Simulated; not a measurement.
Input file for the program:

Input:
```yaml
crystal:
  lattice:
    - [0.0, 3.1857855304, 3.1857855304]
    - [3.1857855304, 0.0, 3.1857855304]
    - [3.1857855304, 3.1857855304, 0.0]
  atoms:
    - { symbol: K, position: [0.0, 0.0, 0.0] }
    - { symbol: Br, position: [0.5, 0.5, 0.5] }
kpoints:
  mp_grid: { grid: [8, 8, 8] }
  band_path:
    path:
      - [[0.0, 0.0, 0.0], [0.5, 0.0, 0.5], [0.625, 0.25, 0.625]]  # Γ-X-U
      - [[0.375, 0.375, 0.75], [0.0, 0.0, 0.0], [0.5, 0.5, 0.5], [0.5, 0.25, 0.75], [0.5, 0.0, 0.5]]  # K-Γ-L-W-X
      - [VBM, CBM]
    npoints: 18
basis: { xc_grid: 2 }
hamiltonian:
  xc: lda
  pseudopotentials: { kind: paw }
scf:
  n_extra_bands: 8
  convergence: { dr2_threshold: 0.0000000001 }
  occupations: { method: fixed }
checkpoint: { write: static.run }
output:
  forces: true
  stress: true
  eigenvalues: true
  cutoff_correction: 700 eV
  dos:
    e_range: [-15.0, 12.0]
    de: 0.05
    nscf_kmesh: { grid: [11, 11, 11] }
    projected: { site_lists: { cell: [Br, K] } }
```

Output (shortened):

```
Pseudopotential: K, paw, valence charge 9
Pseudopotential: Br, paw, valence charge 7
Functional definition: SPW92
Crystal: 2 atoms, lattice volume = 64.667 Å³
Basis set: ecut = 420 eV, 1243 PW (Γ), exchange–correlation on 64×64×64 points (8 copies of the dense FFT grid, shifted against one another)
Bands: 16, of which v1, the nominal top of the filled ones, is band 8 counted from 1 (7 counted from 0)
Symmetry: 48 space group operations
Space group: Fm-3m (ITA 225), of the structure as read, at distance tolerance 4.0e-5 Å
k-points: 29 of 512
SCF iter   1: F=—  HF=-4193.641242 eV  |F-HF|=—  |Δ(HF+E_count)|=         —  Δρ=4.97e-3  dr2=9.47e-3  ethr=1.77e-3  ⟨swp⟩=5.1  Hψ=2255  notcnv=0  defer=169
preconditioner: auto → none
SCF iter   2: F=—  HF=-4193.638411 eV  |F-HF|=—  |Δ(HF+E_count)|=   2.83e-3  Δρ=2.42e-3  dr2=1.82e-3  ethr=5.92e-5  ⟨swp⟩=2.1  Hψ=868  notcnv=0  defer=172
SCF iter   3: F=—  HF=-4193.637967 eV  |F-HF|=—  |Δ(HF+E_count)|=   4.44e-4  Δρ=2.41e-4  dr2=3.40e-5  ethr=1.14e-5  ⟨swp⟩=1.2  Hψ=427  notcnv=0  defer=170
SCF iter   4: F=—  HF=-4193.637957 eV  |F-HF|=—  |Δ(HF+E_count)|=   9.97e-6  Δρ=4.77e-5  dr2=2.62e-6  ethr=2.13e-7  ⟨swp⟩=2.1  Hψ=632  notcnv=0  defer=160
SCF iter   5: F=—  HF=-4193.637958 eV  |F-HF|=—  |Δ(HF+E_count)|=   1.20e-6  Δρ=1.50e-5  dr2=5.76e-8  ethr=1.64e-8  ⟨swp⟩=2.4  Hψ=581  notcnv=0  defer=69
SCF iter   6: F=—  HF=-4193.637959 eV  |F-HF|=—  |Δ(HF+E_count)|=   8.51e-7  Δρ=4.29e-6  dr2=1.47e-8  ethr=3.60e-10  ⟨swp⟩=2.0  Hψ=618  notcnv=0  defer=62
SCF iter   7: F=—  HF=-4193.637959 eV  |F-HF|=—  |Δ(HF+E_count)|=   4.88e-9  Δρ=1.64e-6  dr2=2.02e-9  ethr=9.16e-11  ⟨swp⟩=2.4  Hψ=570  notcnv=0  defer=62
SCF iter   8: F=-4193.637959 eV  HF=-4193.637959 eV  |F-HF|=4.64e-11  |Δ(HF+E_count)|=  8.09e-10  Δρ=2.84e-7  dr2=5.33e-11  ethr=1.00e-12  ⟨swp⟩=10.1  Hψ=3420  notcnv=0
SCF 1 converged in 8 iterations: F = -4193.637959 eV  dr2 = 5.33e-11
NSCF: frozen V_eff on 16 k-points
NSCF: frozen V_eff on 10 k-points
NSCF: frozen V_eff on 2 k-points
NSCF: frozen V_eff on 2 k-points
NSCF: frozen V_eff on 2 k-points
NSCF: frozen V_eff on 2 k-points
NSCF: frozen V_eff on 2 k-points
NSCF: frozen V_eff on 129 k-points
NSCF: frozen V_eff on 56 k-points
SCF converged after 8 iterations
Free energy (F): -4193.637959 eV
Harris-Foulkes:  -4193.637959 eV  (|F-HF|=4.64e-11)
Internal energy: -4193.637959 eV  (E = F + TS)
E sigma→0 (E₀):  -4193.637959 eV
Estimated correction to a cutoff of 700 eV: -0.001829 eV
Fermi energy:    1.555370 eV
--- Per-component energies (eV) ---
  E_band       = -124.094685
  E_kinetic    = 389.124484
  E_local      = -798.289747  (includes V_loc(G=0)·N_el)
  E_nonlocal   = 87.269838
  E_hartree    = 255.090580
  E_xc         = -395.291063
  E_vxc        = -269.764847  (∫ρ·V_xc dr)
  E_paw        = -2903.339702  (= ΣΔE_a)
  E_vpaw       = -42.615554  (= ΣTr[D̂ρ^β])
  E_aug_tail   = -0.000003  (compensation charges beyond the density's cutoff)
  E_ewald      = -828.666357
  E_core_change = 0.464011  (= ΣΔE_core)
  E_smearing   =  0.000000  (= −TS)
  E_closure    = 0.000000  (closes the sum)
  Σ components = -4193.637959   (vs F -4193.637959, Δ=0.00e0)
  [band-id]    e_kinetic+e_local+e_nonlocal+2·e_hartree+e_vxc+e_vpaw+e_augmentation_tail = -124.094669   (vs E_band -124.094685, Δ=1.62e-5)
--- Forces (eV/Å), atoms counted from 1 ---
  atom   1  K      0.00000000     0.00000000     0.00000000
  atom   2  Br     0.00000000     0.00000000     0.00000000
  max |Σ_I F_I| component: 0.0 eV/Å
--- Stress (GPa, compression-positive) ---
        0.000157       0.000000       0.000000
        0.000000       0.000157       0.000000
        0.000000       0.000000       0.000157
  P = ⅓ Tr σ = 0.0002 GPa (0.002 kbar)
--- Band table (eV; the first three rows and the last of 29) ---
  k-point 0: bands = ["-25.7053", "-10.9548", "-9.3907", "-9.3907", "-9.3907", "1.5554", "1.5554", "1.5554", "5.8764", "8.9073", "8.9073", "8.9073", "9.8538", "9.8538", "12.9876", "17.1316"]
  k-point 1: bands = ["-25.7037", "-10.9871", "-9.3918", "-9.3918", "-9.3446", "1.2640", "1.4827", "1.4827", "6.3315", "8.8029", "9.1143", "9.1143", "10.0975", "10.0975", "13.6198", "15.8501"]
  k-point 2: bands = ["-25.6998", "-11.0588", "-9.3946", "-9.3946", "-9.2390", "0.6991", "1.3170", "1.3170", "7.2464", "8.8658", "9.6919", "9.6919", "10.7671", "10.7671", "14.0493", "14.9491"]
  k-point 28: bands = ["-25.6910", "-10.9334", "-9.4969", "-9.4969", "-9.2807", "0.8489", "0.8489", "0.8637", "8.7525", "8.7525", "9.9289", "10.7143", "12.4594", "12.4799", "12.8856", "13.5678"]
```

Cost: roughly 5 core-seconds on shared cores.

Symmetry was held in the LDA relaxation; phonons on a q-mesh show no instability. Scalar-relativistic: spin–orbit coupling is off unless named, which matters more the heavier the elements.

Potentials: the later of the program's two PAW sets.

The program is a plane-wave DFT code.
